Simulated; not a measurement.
YGe2P4:
```xyz
7
Lattice="3.7316 0.0000 0.0000 -1.8658 3.2317 0.0000 0.0000 0.0000 46.0000" Properties=species:S:1:pos:R:3 pbc="T T F"
P      0.0000     2.1544    18.0268
Ge     1.8658     1.0772    19.0322
P      1.8658     1.0772    21.3106
Y      0.0000     0.0000    23.0000
P      0.0000     2.1544    24.6894
Ge     0.0000     2.1544    26.9678
P      1.8658     1.0772    27.9732
```
The layer is periodic in x and y and isolated along z.

Relaxed with r²SCAN+D4.

Q: All from DFT-r²SCAN+D4 with PAW potentials, unless another level is named. Give the electronic character.

A: metallic.

Q: What about the work function?

A: 5.70 eV.

Q: And the gap with spin–orbit coupling?

A: none.

Space group P-3m1 (MA2Z4 (octahedral core, outer Z over the far inner Z)-type). The layer was typed in or built on a layer type; whether it exists free-standing was not checked. Symmetry was held in the r²SCAN+D4 relaxation; whether a distortion lowers the energy is not shown. The workflow began spin-polarised and lost its moments. Spin–orbit coupling is left out wherever it is not named.

Potentials: the later of the program's two PAW sets.
